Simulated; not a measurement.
A run. Input:

Input:
```yaml
crystal:
  lattice:
    - [4.1803188557, 0.0, 0.0]
    - [0.0, 4.1803188557, 0.0]
    - [0.0, 0.0, 4.1803188557]
  atoms:
    - { symbol: Sc, position: [0.0, 0.0, 0.0] }
    - { symbol: Pd, position: [0.0, 0.5, 0.5] }
    - { symbol: Pd, position: [0.5, 0.0, 0.5] }
    - { symbol: Pd, position: [0.5, 0.5, 0.0] }
    - { symbol: N, position: [0.5, 0.5, 0.5] }
kpoints:
  mp_grid: { grid: [7, 7, 7] }
  band_path:
    path:
      - [[0.0, 0.0, 0.0], [0.0, 0.5, 0.0], [0.5, 0.5, 0.0], [0.0, 0.0, 0.0], [0.5, 0.5, 0.5], [0.0, 0.5, 0.0]]  # Γ-X-M-Γ-R-X
      - [[0.5, 0.5, 0.5], [0.5, 0.5, 0.0]]  # R-M
    npoints: 12
hamiltonian:
  xc: r2scan
  pseudopotentials: { paw: { folder: ./paw }, kind: paw_fr }
magnetization: { noncollinear: true, spin_orbit: true }
scf:
  n_extra_bands: 12
  convergence: { dr2_threshold: 0.0000000001 }
  occupations: { method: gaussian, width: 0.05 }
output: { eigenvalues: true }
```

Output (shortened):

```
Pseudopotential: Sc, paw, valence charge 11
Pseudopotential: Pd, paw, valence charge 18
Pseudopotential: N, paw, valence charge 5
Functional definition: r2SCAN
non-collinear run that drives no moment, with spin-orbit …
Crystal: 5 atoms, lattice volume = 73.051 Å³
Basis set: ecut = 500 eV, 1863 PW (Γ), exchange–correlation on 128×128×128 points (64 copies of the dense FFT grid, shifted against one another)
Bands: 82, of which v1, the nominal top of the filled ones, is band 70 counted from 1 (69 counted from 0)
Symmetry: 48 space group operations + 48 with time reversal
k-points: 20 of 343
Projection manifold: j_resolved (fully-relativistic pseudo-atomic orbitals)
SCF iter   1: F=—  HF=-23480.848523 eV  |F-HF|=—  |Δ(HF+E_count)|=         —  Δρ=5.05e-1  dr2=3.74e2  dr2_τ=2.36e0  dr2_m=0.00e0 (ungated)  ethr=3.10e-3  |M|=0.00e0 ∫|m|=0.00e0 μB  |m|>n=0.0e0 m-floor=0.0e0 τ_xc=0.0e0  β_m=0.30  ⟨swp⟩=7.3  Hψ=3965  notcnv=0
preconditioner: auto → Kerker (q_TF=auto, 2.709 Å⁻¹)
spin=Noncollinear: Kerker preconditioning applied to the charge; magnetization (m_x, m_y, m_z) channels mix plain (no charge-response kernel on spin).
SCF iter   2: F=—  HF=-23460.523735 eV  |F-HF|=—  |Δ(HF+E_count)|=    2.03e1  Δρ=1.16e-1  dr2=9.44e0  dr2_τ=2.26e0  dr2_m=0.00e0 (ungated)  ethr=3.10e-3  |M|=0.00e0 ∫|m|=0.00e0 μB  |m|>n=0.0e0 m-floor=0.0e0 τ_xc=0.0e0  β_m=0.28  ⟨swp⟩=4.2  Hψ=2021  notcnv=0  defer=86
preconditioner: auto → Resta (q_TF=auto, 2.709 Å⁻¹)
spin=Noncollinear: Resta preconditioning applied to the charge; magnetization (m_x, m_y, m_z) channels mix plain (no charge-response kernel on spin).
SCF iter   3: F=—  HF=-23462.252318 eV  |F-HF|=—  |Δ(HF+E_count)|=    1.73e0  Δρ=8.38e-2  dr2=5.05e0  dr2_τ=6.02e-2  dr2_m=0.00e0 (ungated)  ethr=3.10e-3  |M|=0.00e0 ∫|m|=0.00e0 μB  |m|>n=0.0e0 m-floor=0.0e0 τ_xc=0.0e0  β_m=0.64  ⟨swp⟩=2.1  Hψ=1029  notcnv=0  defer=108
SCF iter   4: F=—  HF=-23461.508262 eV  |F-HF|=—  |Δ(HF+E_count)|=   7.44e-1  Δρ=3.24e-2  dr2=1.11e0  dr2_τ=2.38e-2  dr2_m=0.00e0 (ungated)  ethr=3.10e-3  |M|=0.00e0 ∫|m|=0.00e0 μB  |m|>n=0.0e0 m-floor=0.0e0 τ_xc=0.0e0  β_m=0.62  ⟨swp⟩=3.6  Hψ=2176  notcnv=0  defer=96
SCF iter   5: F=—  HF=-23461.433005 eV  |F-HF|=—  |Δ(HF+E_count)|=   7.53e-2  Δρ=1.35e-2  dr2=1.93e-1  dr2_τ=2.22e-3  dr2_m=0.00e0 (ungated)  ethr=1.59e-3  |M|=0.00e0 ∫|m|=0.00e0 μB  |m|>n=0.0e0 m-floor=0.0e0 τ_xc=0.0e0  β_m=0.72  ⟨swp⟩=2.5  Hψ=1142  notcnv=0  defer=92
SCF iter   6: F=—  HF=-23461.428985 eV  |F-HF|=—  |Δ(HF+E_count)|=   4.02e-3  Δρ=5.00e-3  dr2=3.95e-2  dr2_τ=4.22e-4  dr2_m=0.00e0 (ungated)  ethr=2.76e-4  |M|=0.00e0 ∫|m|=0.00e0 μB  |m|>n=0.0e0 m-floor=0.0e0 τ_xc=0.0e0  β_m=0.72  ⟨swp⟩=2.2  Hψ=1074  notcnv=0  defer=96
SCF iter   7: F=—  HF=-23461.429376 eV  |F-HF|=—  |Δ(HF+E_count)|=   3.90e-4  Δρ=3.44e-3  dr2=1.77e-2  dr2_τ=1.04e-4  dr2_m=0.00e0 (ungated)  ethr=5.65e-5  |M|=0.00e0 ∫|m|=0.00e0 μB  |m|>n=0.0e0 m-floor=0.0e0 τ_xc=0.0e0  β_m=0.86  ⟨swp⟩=1.9  Hψ=982  notcnv=0  defer=96
SCF iter   8: F=—  HF=-23461.427636 eV  |F-HF|=—  |Δ(HF+E_count)|=   1.74e-3  Δρ=1.58e-3  dr2=3.60e-3  dr2_τ=2.52e-5  dr2_m=0.00e0 (ungated)  ethr=2.53e-5  |M|=0.00e0 ∫|m|=0.00e0 μB  |m|>n=0.0e0 m-floor=0.0e0 τ_xc=0.0e0  β_m=0.90  ⟨swp⟩=2.0  Hψ=955  notcnv=0  defer=96
SCF iter  13: F=-23461.427207 eV  HF=-23461.427207 eV  |F-HF|=6.55e-11  |Δ(HF+E_count)|=   1.06e-9  Δρ=2.86e-7  dr2=4.60e-11  dr2_τ=7.09e-13  dr2_m=0.00e0 (ungated)  ethr=1.00e-12  |M|=0.00e0 ∫|m|=0.00e0 μB  |m|>n=0.0e0 m-floor=0.0e0 τ_xc=0.0e0  ⟨swp⟩=8.0  Hψ=2978  notcnv=0
SCF 1 converged in 13 iterations: F = -23461.427207 eV  dr2 = 4.60e-11
NSCF: frozen V_eff on 74 k-points
SCF converged after 13 iterations
Magnetization: |M| = 0.0000 μB,  M = (+0.0000, +0.0000, +0.0000) μB
Absolute magnetization: 0.0000 μB (∫|m|)
  site 0: m = (+0.0000, +0.0000, +0.0000) μB, |m| = 0.0000 μB  (R = 1.22 Å)
  site 1: m = (+0.0000, +0.0000, +0.0000) μB, |m| = 0.0000 μB  (R = 0.86 Å)
  site 2: m = (+0.0000, +0.0000, +0.0000) μB, |m| = 0.0000 μB  (R = 0.86 Å)
  site 3: m = (+0.0000, +0.0000, +0.0000) μB, |m| = 0.0000 μB  (R = 0.86 Å)
  site 4: m = (+0.0000, +0.0000, +0.0000) μB, |m| = 0.0000 μB  (R = 0.86 Å)
Free energy (F): -23461.427207 eV
Harris-Foulkes:  -23461.427207 eV  (|F-HF|=6.55e-11)
Internal energy: -23461.423744 eV  (E = F + TS)
E sigma→0 (E₀):  -23461.425476 eV
Entropy (-TS):   -0.003463 eV (-0.693 meV/atom)
Fermi energy:    16.703716 eV
--- Per-component energies (eV) ---
  E_band       = -750.500318
  E_kinetic    = 1684.139696
  E_local      = -7437.798169  (includes V_loc(G=0)·N_el)
  E_nonlocal   = 1287.776205
  E_hartree    = 2985.761627
  E_xc         = -530.638474
  E_vxc        = -766.787398  (∫ρ·V_xc dr)
  E_paw        = -12602.248322  (= ΣΔE_a)
  E_vpaw       = -1544.598641  (= ΣTr[D̂ρ^β])
  E_aug_tail   = 0.000481  (compensation charges beyond the density's cutoff)
  E_vtau       = 55.244115  (kinetic-family band-sum trace: ∫τ·v_τ [+ j·A + Jᵃ·Aᵃ] dr)
  E_ewald      = -8846.791881
  E_core_change = -1.624908  (= ΣΔE_core)
  E_smearing   = -0.003463  (= −TS)
  E_closure    = 0.000000  (closes the sum)
  Σ components = -23461.427207   (vs F -23461.427207, Δ=0.00e0)
  [band-id]    e_kinetic+e_local+e_nonlocal+2·e_hartree+e_vxc+e_vpaw+e_augmentation_tail+e_vtau = -750.500455   (vs E_band -750.500318, Δ=-1.38e-4)
--- Band table (eV; the first three rows and the last of 20) ---
  k-point 0: bands = ["-70.5360", "-70.5360", "-70.5129", "-70.5129", "-70.5129", "-70.5129", "-38.5166", "-38.5166", "-38.5166", "-38.5166", "-38.4429", "-38.4429", "-36.2795", "-36.2795", "-34.2565", "-34.2565", "-34.1569", "-34.1569", "-34.1569", …
  k-point 1: bands = ["-70.5350", "-70.5350", "-70.5139", "-70.5139", "-70.5129", "-70.5129", "-38.5166", "-38.5166", "-38.5135", "-38.5135", "-38.4462", "-38.4462", "-36.2796", "-36.2796", "-34.2515", "-34.2515", "-34.1598", "-34.1598", "-34.1550", …
  k-point 2: bands = ["-70.5322", "-70.5322", "-70.5167", "-70.5167", "-70.5129", "-70.5129", "-38.5166", "-38.5166", "-38.5049", "-38.5049", "-38.4553", "-38.4553", "-36.2797", "-36.2797", "-34.2384", "-34.2384", "-34.1681", "-34.1681", "-34.1506", …
  k-point 19: bands = ["-70.5213", "-70.5213", "-70.5202", "-70.5202", "-70.5202", "-70.5202", "-38.5026", "-38.5026", "-38.4903", "-38.4903", "-38.4878", "-38.4878", "-36.2780", "-36.2780", "-34.2488", "-34.2488", "-34.1529", "-34.1529", "-34.1500", …
```

Cost: very roughly 3 core-minutes on shared cores.

Space group Pm-3m (anti-perovskite). The start of the workflow was typed in or built on a structure type; neither database checked (COD, Materials Project) lists it. Whether it is the stable phase at ambient conditions was not checked. The cell was relaxed with r²SCAN under the symmetry of its start; whether a distortion lowers the energy is not shown. No spin polarisation was allowed.

Potentials: the earlier of the program's two PAW sets. The files were generated under PBE; for other functionals the program regenerates the frozen cores, and for LDA and PBEsol the local potential too.

The program is a plane-wave DFT code.
